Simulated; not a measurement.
Input:

Input:
```yaml
crystal:
  lattice:
    - [-2.6423089293, 4.2257857258, 4.2776903816]
    - [2.6423089293, -4.2257857258, 4.2776903816]
    - [2.6423089293, 4.2257857258, -4.2776903816]
  atoms:
    - { symbol: Ba, position: [0.6987336086, 0.4487336086, 0.25] }
    - { symbol: Ba, position: [0.3012663914, 0.5512663914, 0.75] }
    - { symbol: Cd, position: [0.7297594205, 0.1634326267, 0.5663267938] }
    - { symbol: Cd, position: [0.2702405795, 0.8365673733, 0.4336732062] }
    - { symbol: Cd, position: [0.0971058329, 0.1634326267, 0.9336732062] }
    - { symbol: Cd, position: [0.9028941671, 0.8365673733, 0.0663267938] }
kpoints:
  mp_grid: { grid: [9, 9, 9] }
  band_path:
    path:
      - [[0.0, 0.0, 0.0], [0.5, 0.5, -0.5], [0.3453868482, 0.6546131518, -0.3453868482]]  # Γ-X-F_2
      - [[-0.3453868482, 0.3453868482, 0.3453868482], [0.0, 0.0, 0.0], [0.4939699054, -0.4939699054, 0.4939699054]]  # Σ_0-Γ-Y_0
      - [[0.5060300946, 0.4939699054, -0.4939699054], [0.5, 0.5, -0.5]]  # U_0-X
      - [[0.0, 0.0, 0.0], [0.0, 0.5, 0.0], [0.25, 0.25, 0.25], [0.5, 0.0, 0.0], [0.0, 0.0, 0.0], [0.0, 0.0, 0.5], [0.25, 0.25, 0.25]]  # Γ-R-W-S-Γ-T-W
    npoints: 10
hamiltonian:
  xc: r2scan
  pseudopotentials: { kind: paw }
scf:
  n_extra_bands: 12
  convergence: { dr2_threshold: 0.0000000001 }
  occupations: { method: gaussian, width: 0.1 }
checkpoint: { write: metal.run }
output:
  forces: true
  stress: true
  eigenvalues: true
  cutoff_correction: 700 eV
  dos:
    e_range: [-15.0, 12.0]
    de: 0.05
    nscf_kmesh: { grid: [14, 14, 14] }
    projected: { site_lists: { cell: [Ba, Cd] } }
```

Output (shortened):

```
Pseudopotential: Ba, paw, valence charge 10
Pseudopotential: Cd, paw, valence charge 20
Functional definition: r2SCAN
Crystal: 6 atoms, lattice volume = 191.056 Å³
Basis set: ecut = 500 eV, 4845 PW (Γ), exchange–correlation on 192×192×192 points (64 copies of the dense FFT grid, shifted against one another)
Bands: 62, of which v1, the nominal top of the filled ones, is band 50 counted from 1 (49 counted from 0)
Symmetry: 8 space group operations
Space group: Imma (ITA 74), of the structure as read, at distance tolerance 5.8e-5 Å
k-points: 125 of 729
SCF iter   1: F=—  HF=-45003.809617 eV  |F-HF|=—  |Δ(HF+E_count)|=         —  Δρ=5.06e-3  dr2=8.96e-2  dr2_τ=2.07e-2  ethr=1.77e-3  ⟨swp⟩=8.8  Hψ=33106  notcnv=0  defer=101
preconditioner: auto → Kerker (q_TF=auto, 2.449 Å⁻¹)
SCF iter   2: F=—  HF=-45003.932867 eV  |F-HF|=—  |Δ(HF+E_count)|=   1.23e-1  Δρ=3.22e-3  dr2=5.18e-2  dr2_τ=1.03e-3  ethr=8.96e-5  ⟨swp⟩=2.0  Hψ=16168  notcnv=0  defer=566
SCF iter   3: F=—  HF=-45003.920878 eV  |F-HF|=—  |Δ(HF+E_count)|=   1.20e-2  Δρ=7.96e-4  dr2=5.68e-3  dr2_τ=2.01e-4  ethr=5.18e-5  ⟨swp⟩=2.5  Hψ=12637  notcnv=0  defer=566
SCF iter   4: F=—  HF=-45003.920182 eV  |F-HF|=—  |Δ(HF+E_count)|=   6.96e-4  Δρ=3.87e-4  dr2=4.97e-4  dr2_τ=4.81e-6  ethr=5.68e-6  ⟨swp⟩=2.1  Hψ=11299  notcnv=0  defer=566
SCF iter   5: F=—  HF=-45003.920140 eV  |F-HF|=—  |Δ(HF+E_count)|=   4.15e-5  Δρ=1.51e-4  dr2=6.41e-5  dr2_τ=1.78e-6  ethr=4.97e-7  ⟨swp⟩=2.0  Hψ=11063  notcnv=0  defer=566
SCF iter   6: F=—  HF=-45003.920163 eV  |F-HF|=—  |Δ(HF+E_count)|=   2.28e-5  Δρ=3.43e-5  dr2=4.03e-6  dr2_τ=1.76e-7  ethr=6.41e-8  ⟨swp⟩=2.0  Hψ=13242  notcnv=0  defer=566
SCF iter   7: F=—  HF=-45003.920155 eV  |F-HF|=—  |Δ(HF+E_count)|=   8.41e-6  Δρ=1.15e-5  dr2=5.93e-7  dr2_τ=6.76e-9  ethr=4.03e-9  ⟨swp⟩=2.0  Hψ=12359  notcnv=0  defer=566
SCF iter   8: F=—  HF=-45003.920155 eV  |F-HF|=—  |Δ(HF+E_count)|=   2.37e-7  Δρ=4.08e-6  dr2=7.66e-8  dr2_τ=1.07e-9  ethr=5.93e-10  ⟨swp⟩=2.0  Hψ=11178  notcnv=0  defer=566
SCF iter  12: F=-45003.920155 eV  HF=-45003.920155 eV  |F-HF|=1.46e-11  |Δ(HF+E_count)|=  1.02e-10  Δρ=5.64e-8  dr2=1.02e-11  dr2_τ=4.53e-13  ethr=1.00e-12  ⟨swp⟩=11.7  Hψ=39101  notcnv=0
SCF 1 converged in 12 iterations: F = -45003.920155 eV  dr2 = 1.02e-11
NSCF: frozen V_eff on 114 k-points
NSCF: frozen V_eff on 428 k-points
WARN: pass on a band path, mesh or list of k-points …
SCF converged after 12 iterations
Free energy (F): -45003.920155 eV
Harris-Foulkes:  -45003.920155 eV  (|F-HF|=1.46e-11)
Internal energy: -45003.901610 eV  (E = F + TS)
E sigma→0 (E₀):  -45003.910883 eV
Entropy (-TS):   -0.018545 eV (-3.091 meV/atom)
Estimated correction to a cutoff of 700 eV: -0.014445 eV
Fermi energy:    10.405051 eV
--- Per-component energies (eV) ---
  E_band       = -2063.725355
  E_kinetic    = 2358.173353
  E_local      = -16458.451798  (includes V_loc(G=0)·N_el)
  E_nonlocal   = 239.217597
  E_hartree    = 7647.812676
  E_xc         = -989.143530
  E_vxc        = -1284.194038  (∫ρ·V_xc dr)
  E_paw        = -26917.792414  (= ΣΔE_a)
  E_vpaw       = -2300.265136  (= ΣTr[D̂ρ^β])
  E_aug_tail   = 0.000021  (compensation charges beyond the density's cutoff)
  E_vtau       = 86.169364  (kinetic-family band-sum trace: ∫τ·v_τ [+ j·A + Jᵃ·Aᵃ] dr)
  E_ewald      = -10881.599265
  E_core_change = -2.118251  (= ΣΔE_core)
  E_smearing   = -0.018545  (= −TS)
  E_closure    = 0.000000  (closes the sum)
  Σ components = -45003.920155   (vs F -45003.920155, Δ=0.00e0)
  [band-id]    e_kinetic+e_local+e_nonlocal+2·e_hartree+e_vxc+e_vpaw+e_augmentation_tail+e_vtau = -2063.725285   (vs E_band -2063.725355, Δ=7.02e-5)
--- Forces (eV/Å), atoms counted from 1 ---
  atom   1  Ba     0.00000000     0.00000000     0.00018720
  atom   2  Ba     0.00000000     0.00000000    -0.00018720
  atom   3  Cd     0.00000000     0.00062252     0.00117305
  atom   4  Cd     0.00000000    -0.00062252    -0.00117305
  atom   5  Cd     0.00000000    -0.00062252     0.00117305
  atom   6  Cd     0.00000000     0.00062252    -0.00117305
  max |Σ_I F_I| component: 1.08e-18 eV/Å
--- Stress (GPa, compression-positive) ---
        0.000207       0.000000       0.000000
        0.000000      -0.001326       0.000000
        0.000000       0.000000       0.000897
  P = ⅓ Tr σ = -0.0001 GPa (-0.001 kbar)
--- Band table (eV; the first three rows and the last of 125) ---
  k-point 0: bands = ["-95.2662", "-95.2646", "-95.2638", "-95.2635", "-55.4137", "-55.4089", "-55.4061", "-55.4047", "-55.3900", "-55.3896", "-55.3869", "-55.3759", "-55.3684", "-55.3679", "-55.3672", "-55.3658", "-18.9858", "-18.9396", "-3.9915", "-3.9561", …
  k-point 1: bands = ["-95.2661", "-95.2646", "-95.2639", "-95.2635", "-55.4136", "-55.4091", "-55.4061", "-55.4050", "-55.3893", "-55.3889", "-55.3867", "-55.3762", "-55.3685", "-55.3684", "-55.3681", "-55.3651", "-18.9842", "-18.9408", "-3.9831", "-3.9569", …
  k-point 2: bands = ["-95.2659", "-95.2644", "-95.2641", "-95.2635", "-55.4134", "-55.4098", "-55.4063", "-55.4057", "-55.3878", "-55.3867", "-55.3863", "-55.3768", "-55.3709", "-55.3697", "-55.3673", "-55.3645", "-18.9795", "-18.9443", "-3.9604", "-3.9590", …
  k-point 124: bands = ["-95.2656", "-95.2652", "-95.2645", "-95.2629", "-55.4125", "-55.4098", "-55.4093", "-55.4024", "-55.3905", "-55.3880", "-55.3828", "-55.3792", "-55.3733", "-55.3676", "-55.3666", "-55.3633", "-18.9623", "-18.9617", "-4.0635", …
```

Cost: around 15 core-minutes (rough) on shared cores.

The workflow started from a Materials Project entry (that database holds measured and hypothetical structures alike); the Crystallography Open Database copy checked does not list it. Whether it is the stable phase at ambient conditions was not checked. The r²SCAN relaxation kept the symmetry of its start; its stability against distortions is not shown here. Scalar-relativistic: spin–orbit coupling is off unless named, which matters more the heavier the elements.

Potentials: the later of the program's two PAW sets.

The program is a plane-wave DFT code.
